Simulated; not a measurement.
# rocksalt-structured CmP

Computed with an electronic-structure code (plane waves, PAW, 500 eV cutoff): r²SCAN, scalar-relativistic, collinear spin, Γ-centred 10×10×10 mesh, 0.05 eV Gaussian smearing. The datasets are the program's generated set soft_2.

```
Cm P
1.0
     0.00000    2.89083    2.89083
     2.89083    0.00000    2.89083
     2.89083    2.89083    0.00000
Cm P
1 1
Direct
  0.50000 0.50000 0.50000
  0.00000 0.00000 0.00000
```

The cell was built from a prototype; rock salt is the usual structure of such lanthanide and actinide compounds.

Magnetic state: ferromagnetic, site spin moments Cm 6.76; P -0.12 μB.

Q: Which orbitals carry the states at the Fermi level, and how many states are there?

A: Within 0.1 eV of it: Cm 6d 47 %, P 3p 44 % (shares among the projected shells). The density of states at the Fermi level is about 0.17 states/eV per cell, averaged over 0.3 eV.

Density of states (tetrahedra, averaged over 0.3 eV; states/eV per cell of 2 atoms; energy in eV from the Fermi level; projections on Löwdin-orthogonalised atomic orbitals, summed over sites):

```
    E  total  Cm 5f up  Cm 5f down  P 3p  Cm 6d up  Cm 6d down
-5.20    0.0       0.0         0.0   0.0       0.0         0.0
-4.90    0.1       0.0         0.0   0.0       0.0         0.0
-4.60    0.3       0.0         0.0   0.2       0.1         0.0
-4.30    1.0       0.2         0.0   0.4       0.2         0.0
-4.00    1.6       0.5         0.0   0.6       0.2         0.1
-3.70    2.5       1.5         0.0   0.7       0.1         0.1
-3.40    8.8       7.5         0.0   0.9       0.2         0.1
-3.10   13.0      11.9         0.0   0.6       0.2         0.1
-2.80    1.3       0.5         0.0   0.5       0.1         0.1
-2.50    1.3       0.2         0.0   0.7       0.3         0.0
-2.20    3.9       0.3         0.0   2.2       0.6         0.6
-1.90    4.1       0.2         0.1   2.5       0.5         0.6
-1.60    2.3       0.1         0.1   1.3       0.4         0.3
-1.30    1.6       0.1         0.1   1.0       0.3         0.1
-1.00    0.7       0.1         0.0   0.4       0.2         0.0
-0.70    0.4       0.0         0.0   0.2       0.1         0.0
-0.40    0.2       0.0         0.0   0.1       0.1         0.0
-0.10    0.1       0.0         0.0   0.1       0.0         0.0
 0.20    0.2       0.0         0.0   0.1       0.1         0.1
 0.50    0.4       0.0         0.0   0.1       0.1         0.1
 0.80    0.6       0.0         0.1   0.1       0.1         0.2
 1.10    1.0       0.0         0.3   0.1       0.2         0.3
 1.40    2.1       0.0         1.2   0.1       0.3         0.4
 1.70    3.5       0.0         2.9   0.1       0.3         0.2
 2.00   10.4       0.0         9.5   0.1       0.3         0.3
 2.30    6.8       0.0         5.9   0.1       0.4         0.3
 2.60    1.4       0.0         0.6   0.1       0.5         0.1
 2.90    1.2       0.0         0.4   0.1       0.5         0.1
 3.20    1.4       0.0         0.3   0.1       0.5         0.2
 3.50    1.6       0.0         0.2   0.1       0.7         0.3
 3.80    1.8       0.0         0.2   0.2       0.8         0.3
 4.10    2.0       0.0         0.2   0.2       0.8         0.5
 4.40    2.3       0.0         0.1   0.2       1.1         0.4
 4.70    2.5       0.0         0.1   0.2       1.1         0.6
 5.00    1.6       0.0         0.1   0.2       0.3         0.6
 5.30    2.1       0.0         0.1   0.2       0.6         0.7
 5.60    2.6       0.0         0.1   0.3       0.9         0.8
 5.90    2.2       0.0         0.0   0.3       0.3         0.9
```

Formal charges Cm³⁺, P³⁻ leave Cm³⁺ with an open 5f⁷ shell. The run still finds no gap: within 0.1 eV of the Fermi level the projected states are 47 % Cm 6d, 44 % P 3p.

Hund's first rule gives Cm³⁺ with 7 f electrons 7 unpaired spins, a spin moment of 7 μB; the run has 6.76 μB on Cm (atomic spheres) and 7.10 f electrons on orthogonalised orbitals. The moment is close to the ion's, so in this run the shell is localised and nearly fully polarised.

Without a U the 5f levels of Cm lie too near the Fermi level, so their share of the states there, and what hangs on it, is overstated. Spin–orbit coupling, which matters for such heavy elements, is left out. The run wasn't fully tested for a lower electronic state. Site moments are of spin, integrated over atomic spheres.

Timing: the run behind this (2 atoms in its input, 2 SCF iterations) took 37 s of wall time on 2 threads (processor not recorded). The program was a development build.
